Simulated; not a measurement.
Phonons of a relaxed structure of GaSb by density-functional perturbation theory (low response-accuracy setting, no LO–TO term) at Γ and zone-boundary points with q components 0 or ½ of the primitive reciprocal vectors. All values below come from r2SCAN (plane waves to 500 eV, PAW, scalar-relativistic). Γ-centred k-mesh 14×14×14, Fermi–Dirac smearing 0.05 eV. The values are rounded to 5 cm⁻¹.

```
GaSb
1.0
    0.00000     3.06622     3.06622
    3.06622     0.00000     3.06622
    3.06622     3.06622     0.00000
Sb Ga
1 1
Direct
  0.75000   0.75000   0.75000
  0.00000   0.00000   0.00000
```

Space group F-43m (No. 216), zinc blende type.

| q | wavenumbers (cm⁻¹; i marks imaginary) |
|---|---|
| Γ | 0 (×3), 225 (×3) |
| L (½, 0, 0) | 45 (×2), 155, 200, 215 (×2) |
| X (½, ½, 0) | 60 (×2), 160, 205 (×2), 205 (a separate mode, about 2 cm⁻¹ higher) |

What do these wavenumbers say about the structure?

No instability shows at these points (nothing beyond 15i cm⁻¹, the threshold used here). Other wavevectors were not sampled, so this does not prove stability.

The run was not spin-polarised.
